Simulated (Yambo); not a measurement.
Material: K$_{2}$SiF$_{6}$ (space group Fm-3m, No. 225); a = b = c = 5.6440 Å, α = β = γ = 60.00° (9 atoms in the cell). The geometry is that of Materials Project entry mp-3042, symmetrised and not relaxed again.

With LDA (Quantum ESPRESSO, PseudoDojo norm-conserving, 84 Ry, scalar-relativistic), the gap between the mesh's edge points (Γ → Γ) is 7.441 eV.

Q: Estimate the G0W0 gap between the same points from Yambo (2×2×2 Γ-centred k mesh, 191 bands and a 7 Ry block in the screening, 191 bands in G with the Bruneval-Gonze terminator, plasmon pole fitted at 27.2 eV).

A: The correction is 4.704 eV, giving 12.145 eV, 1.6 times the LDA value.  Nearest settings tried, and what they do to the gap: 151 bands in W, 151 bands in G: +33 meV; 6 Ry block (229 vectors against 307): +12 meV; 1×1×1 mesh: -151 meV. So the settings aren't converged at that level. The k mesh is coarse.
